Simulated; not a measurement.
Values for one crystal, relaxed and computed with an electronic-structure code at the r²SCAN level (PAW); other levels are named.

| Item | Result |
|---|---|
| Volume per atom | 15.87 Å³ |
| Electronic character | metallic (no gap) |
| Formation energy from the elements (no fitted shifts) | -922 meV/atom |
| Pressure derivative B′ | 4.2 |
| Density of states at the Fermi level | 0.08 states/eV per atom (mean over ±0.08 eV) |
| Mechanical stability | unstable (C has a negative eigenvalue) |
| Elastic constants (relaxed ions, GPa) | C11 = 376, C12 = 14.1, C44 = -46.1 |

Question: Pick the material that matches.
A) La2InGe2, P4/mbm (La on 4h, In on 2a, Ge on 4g)
B) TaTe, CsCl type
C) LaMg2Si2, P4/mmm (La on 1a, Mg on 2e, Si on 2h)
D) LaN, CsCl type

Answer: D, LaN, CsCl type

Space group Pm-3m (CsCl type). The start of the workflow was typed in or built on a structure type; neither database checked (COD, Materials Project) lists it. COD files the formula under space group No. 225, so this cell is another polymorph or a model. Its standing as an ambient phase is unchecked. Symmetry was held in the r²SCAN relaxation. As this level gives no gap, shear constants depend on the k-mesh and smearing (Fermi–Dirac, 0.1 eV here). The references are the lowest solids computed at this level, not always the standard phases (solids in place of the gases). Spin–orbit coupling is left out wherever it is not named.

Potentials: the earlier of the program's two PAW sets. The files were generated under PBE; for other functionals the program regenerates the frozen cores, and for LDA and PBEsol the local potential too.
